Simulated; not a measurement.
A run. Input:

Input:
```yaml
crystal:
  lattice:
    - [3.4769042733, 2.0073916181, 12.6314951028]
    - [-3.4769042733, 2.0073916181, 12.6314951028]
    - [0.0, -4.0147832362, 12.6314951028]
  atoms:
    - { symbol: Nb, position: [0.1436139392, 0.5517526254, 0.5517526254] }
    - { symbol: Nb, position: [0.8563860608, 0.4482473746, 0.4482473746] }
    - { symbol: Nb, position: [0.5517526254, 0.1436139392, 0.5517526254] }
    - { symbol: Nb, position: [0.4482473746, 0.8563860608, 0.4482473746] }
    - { symbol: Nb, position: [0.5517526254, 0.5517526254, 0.1436139392] }
    - { symbol: Nb, position: [0.4482473746, 0.4482473746, 0.8563860608] }
    - { symbol: Br, position: [0.3645723311, 0.3645723311, 0.3645723311] }
    - { symbol: Br, position: [0.6354276689, 0.6354276689, 0.6354276689] }
    - { symbol: Br, position: [0.2145605568, 0.2145605568, 0.2145605568] }
    - { symbol: Br, position: [0.7854394432, 0.7854394432, 0.7854394432] }
    - { symbol: Br, position: [0.3707811474, 0.8818465848, 0.8818465848] }
    - { symbol: Br, position: [0.6292188526, 0.1181534152, 0.1181534152] }
    - { symbol: Br, position: [0.8818465848, 0.3707811474, 0.8818465848] }
    - { symbol: Br, position: [0.1181534152, 0.6292188526, 0.1181534152] }
    - { symbol: Br, position: [0.8818465848, 0.8818465848, 0.3707811474] }
    - { symbol: Br, position: [0.1181534152, 0.1181534152, 0.6292188526] }
    - { symbol: Br, position: [0.7055997668, 0.7055997668, 0.2049457672] }
    - { symbol: Br, position: [0.2944002332, 0.2944002332, 0.7950542328] }
    - { symbol: Br, position: [0.2049457672, 0.7055997668, 0.7055997668] }
    - { symbol: Br, position: [0.7950542328, 0.2944002332, 0.2944002332] }
    - { symbol: Br, position: [0.7055997668, 0.2049457672, 0.7055997668] }
    - { symbol: Br, position: [0.2944002332, 0.7950542328, 0.2944002332] }
kpoints:
  mp_grid: { grid: [7, 7, 7] }
basis: { xc_grid: 2 }
hamiltonian:
  xc: lda
  pseudopotentials: { paw: { folder: ./paw }, kind: paw }
scf:
  occupations: { method: gaussian, width: 0.05 }
relax:
  f_tol: 0.002
  max_steps: 60
  cell: { stress_tol: 0.008 }
output: { eigenvalues: true }
```

Output (shortened):

```
basis.fft_grid_basis auto: the FFT boxes are laid along the combinations [[1, 0, -1], [0, 1, -1], [0, 0, 1]] of the cell's own vectors, 6.954, 6.954 and 13.254 …
Pseudopotential: Nb, paw, valence charge 13
Pseudopotential: Br, paw, valence charge 7
Functional definition: SPW92
Crystal: 22 atoms, lattice volume = 528.970 Å³
Basis set: ecut = 420 eV, 10351 PW (Γ), FFT grids on a1−a3, a2−a3, a3, exchange–correlation on 96×96×180 points (8 copies of the dense FFT grid, shifted against one another)
Bands: 117, of which v1, the nominal top of the filled ones, is band 95 counted from 1 (94 counted from 0)
Symmetry: 12 space group operations
Space group: R-3m (ITA 166), of the structure as read, at distance tolerance 8.1e-5 Å
k-points: 44 of 343
SCF 1 converged in 9 iterations: F = -69779.325545 eV  dr2 = 8.07e-8
relax step   1: F+E_penalty+E_count = -69779.32554502 eV  Δ(F+E_penalty+E_count) = +0.000e0 eV  max|allowed force component| = 2.611e-3 eV/Å  Δτ_max = 0.0000 Å  P = -0.005 GPa  Ω = 528.970 Å³  (9 SCF iters, dr2 threshold 1.00e-7 eV, accepted)
Crystal: 22 atoms, lattice volume = 528.813 Å³
Basis set: ecut = 420 eV, 10339 PW (Γ), FFT grids on a1−a3, a2−a3, a3, exchange–correlation on 96×96×180 points (8 copies of the dense FFT grid, shifted against one another)
SCF 2 converged in 7 iterations: F = -69779.325552 eV  dr2 = 7.15e-11
relax step   2: F+E_penalty+E_count = -69779.32555178 eV  Δ(F+E_penalty+E_count) = -6.762e-6 eV  max|allowed force component| = 3.356e-3 eV/Å  Δτ_max = 0.0014 Å  P = +0.003 GPa  Ω = 528.813 Å³  energy of the carried Pulay correction = +1.926e-5 eV  (7 SCF …
Crystal: 22 atoms, lattice volume = 528.898 Å³
SCF 3 converged in 8 iterations: F = -69779.325557 eV  dr2 = 3.09e-12
relax step   3: F+E_penalty+E_count = -69779.32555698 eV  Δ(F+E_penalty+E_count) = -1.196e-5 eV  max|allowed force component| = 9.129e-4 eV/Å  Δτ_max = 0.0004 Å  P = -0.001 GPa  Ω = 528.898 Å³  energy of the carried Pulay correction = +8.799e-6 eV  (8 SCF iters, accepted)
Crystal: 22 atoms, lattice volume = 528.898 Å³
SCF 4 converged in 5 iterations: F = -69779.325545 eV  dr2 = 4.52e-13
relax step   4: F+E_penalty+E_count = -69779.32554549 eV  Δ(F+E_penalty+E_count) = +1.149e-5 eV  max|allowed force component| = 9.127e-4 eV/Å  Δτ_max = 0.0000 Å  P = -0.001 GPa  Ω = 528.898 Å³  stress off target by 2.33e-3 GPa  SCF on the basis re-selected at …
SCF converged after 5 iterations
Stability not checked: this state was not tested for a lower state beside it, because too few of the mixer's solves of this state at the end of the SCF gave a …
Free energy (F): -69779.325545 eV
Harris-Foulkes:  -69779.325545 eV  (|F-HF|=0.00e0)
Internal energy: -69779.325226 eV  (E = F + TS)
E sigma→0 (E₀):  -69779.325386 eV
Entropy (-TS):   -0.000320 eV (-0.015 meV/atom)
Fermi energy:    8.520020 eV
--- Per-component energies (eV) ---
  E_band       = -1180.363396
  E_kinetic    = 4366.672433
  E_local      = -11661.903041  (includes V_loc(G=0)·N_el)
  E_nonlocal   = 1455.523530
  E_hartree    = 4224.925974
  E_xc         = -4111.851867
  E_vxc        = -2964.612851  (∫ρ·V_xc dr)
  E_paw        = -53469.266202  (= ΣΔE_a)
  E_vpaw       = -825.895673  (= ΣTr[D̂ρ^β])
  E_aug_tail   = 0.000234  (compensation charges beyond the density's cutoff)
  E_ewald      = -10589.284629
  E_core_change = 5.858342  (= ΣΔE_core)
  E_smearing   = -0.000320  (= −TS)
  E_closure    = 0.000000  (closes the sum)
  Σ components = -69779.325545   (vs F -69779.325545, Δ=0.00e0)
--- Forces (eV/Å), atoms counted from 1 ---
  atom   1  Nb     0.00028246     0.00016308    -0.00015298
  atom   2  Nb    -0.00028246    -0.00016308     0.00015298
  atom   3  Nb    -0.00028246     0.00016308    -0.00015298
  atom   4  Nb     0.00028246    -0.00016308     0.00015298
  atom   5  Nb     0.00000000    -0.00032615    -0.00015298
  atom   6  Nb     0.00000000     0.00032615     0.00015298
  atom   7  Br     0.00000000     0.00000000     0.00091266
  atom   8  Br     0.00000000     0.00000000    -0.00091266
  atom   9  Br     0.00000000     0.00000000     0.00047178
  atom  10  Br     0.00000000     0.00000000    -0.00047178
  atom  11  Br     0.00042156     0.00024339     0.00022326
  atom  12  Br    -0.00042156    -0.00024339    -0.00022326
  atom  13  Br    -0.00042156     0.00024339     0.00022326
  atom  14  Br     0.00042156    -0.00024339    -0.00022326
  atom  15  Br     0.00000000    -0.00048677     0.00022326
  atom  16  Br     0.00000000     0.00048677    -0.00022326
  atom  17  Br     0.00000000     0.00022986    -0.00000894
  atom  18  Br     0.00000000    -0.00022986     0.00000894
  atom  19  Br    -0.00019907    -0.00011493    -0.00000894
  atom  20  Br     0.00019907     0.00011493     0.00000894
  atom  21  Br     0.00019907    -0.00011493    -0.00000894
  atom  22  Br    -0.00019907     0.00011493     0.00000894
  max |Σ_I F_I| component: 3.52e-18 eV/Å
--- Stress (GPa, compression-positive) ---
       -0.000086       0.000000       0.000000
        0.000000      -0.000086       0.000000
        0.000000       0.000000      -0.002331
  P = ⅓ Tr σ = -0.0008 GPa (-0.008 kbar)
--- Band table (eV; the first three rows and the last of 44) ---
  k-point 0: bands = ["-47.1598", "-47.1598", "-47.0702", "-47.0702", "-47.0702", "-47.0702", "-23.6588", "-23.6588", "-23.4513", "-23.4513", "-23.4513", "-23.4513", "-23.4412", "-23.4410", "-23.3165", "-23.3165", "-23.3165", "-23.3165", "-23.0904", …
  k-point 1: bands = ["-47.1597", "-47.1597", "-47.0703", "-47.0703", "-47.0702", "-47.0702", "-23.6554", "-23.6554", "-23.4507", "-23.4507", "-23.4488", "-23.4488", "-23.4402", "-23.4400", "-23.3175", "-23.3175", "-23.3166", "-23.3166", "-23.0921", …
  k-point 2: bands = ["-47.1594", "-47.1594", "-47.0706", "-47.0706", "-47.0702", "-47.0702", "-23.6478", "-23.6478", "-23.4491", "-23.4491", "-23.4430", "-23.4429", "-23.4380", "-23.4379", "-23.3199", "-23.3199", "-23.3169", "-23.3168", "-23.0962", …
  k-point 43: bands = ["-47.1597", "-47.1597", "-47.0703", "-47.0703", "-47.0702", "-47.0702", "-23.6554", "-23.6554", "-23.4507", "-23.4507", "-23.4488", "-23.4488", "-23.4401", "-23.4401", "-23.3175", "-23.3175", "-23.3166", "-23.3166", "-23.0921", …
--- Relaxed structure (3 steps of the walk, 2 accepted, 1 SCFs on fresh bases) ---
  F+E_penalty+E_count = -69779.32554549 eV   max|allowed force component| = 9.127e-4 eV/Å   (the final SCF, on the basis selected at the relaxed cell)
  cell:  # Å, volume = 528.8983 Å³
    - [3.4768245036493695, 2.00734556310705, 12.630368522127148]
    - [-3.4768245036493695, 2.00734556310705, 12.630368522127148]
    - [0.0, -4.014691126214102, 12.630368522127148]
  atoms:
    - { symbol: Nb, position: [0.14359562044687524, 0.5517588988957738, 0.5517588988957738] }
    - { symbol: Nb, position: [0.8564043795531244, 0.44824110110422605, 0.4482411011042263] }
    - { symbol: Nb, position: [0.5517588988957738, 0.14359562044687524, 0.5517588988957738] }
    - { symbol: Nb, position: [0.44824110110422605, 0.8564043795531244, 0.4482411011042263] }
    - { symbol: Nb, position: [0.5517588988957736, 0.5517588988957736, 0.14359562044687546] }
    - { symbol: Nb, position: [0.44824110110422616, 0.44824110110422616, 0.8564043795531245] }
    - { symbol: Br, position: [0.3645694820764509, 0.3645694820764509, 0.364569482076451] }
    - { symbol: Br, position: [0.6354305179235489, 0.6354305179235489, 0.635430517923549] }
    - { symbol: Br, position: [0.2145691289718988, 0.2145691289718988, 0.21456912897189884] }
    - { symbol: Br, position: [0.7854308710281012, 0.7854308710281012, 0.7854308710281013] }
    - { symbol: Br, position: [0.3707319937872335, 0.8818605074403036, 0.8818605074403035] }
    - { symbol: Br, position: [0.6292680062127662, 0.1181394925596963, 0.11813949255969636] }
    - { symbol: Br, position: [0.8818605074403036, 0.3707319937872335, 0.8818605074403035] }
    - { symbol: Br, position: [0.1181394925596963, 0.6292680062127662, 0.11813949255969636] }
    - { symbol: Br, position: [0.8818605074403034, 0.8818605074403034, 0.3707319937872337] }
    - { symbol: Br, position: [0.11813949255969633, 0.11813949255969633, 0.6292680062127662] }
    - { symbol: Br, position: [0.7055886898823372, 0.7055886898823372, 0.20495731980957133] }
    - { symbol: Br, position: [0.29441131011766275, 0.29441131011766275, 0.7950426801904287] }
    - { symbol: Br, position: [0.20495731980957133, 0.7055886898823372, 0.7055886898823374] }
    - { symbol: Br, position: [0.7950426801904287, 0.29441131011766264, 0.29441131011766286] }
    - { symbol: Br, position: [0.7055886898823372, 0.20495731980957133, 0.7055886898823374] }
    - { symbol: Br, position: [0.29441131011766264, 0.7950426801904287, 0.29441131011766286] }
```

Cost: around 6 core-minutes (rough) on shared cores.

The first step of the workflow began from a Materials Project structure, measured or hypothetical; the Crystallography Open Database files this formula in space group No. 166, but the cells were not matched. Its standing as an ambient phase is unchecked. The cell was relaxed with LDA under the symmetry of its start; whether a distortion lowers the energy is not shown. No spin polarisation was allowed. A crystal of weakly bound layers computed without a dispersion correction: the cell and the soft elastic constants depend strongly on that. Spin–orbit coupling is left out wherever it is not named.

Potentials: the earlier of the program's two PAW sets. The files were generated under PBE; for other functionals the program regenerates the frozen cores, and for LDA and PBEsol the local potential too.

The program is a plane-wave DFT code.
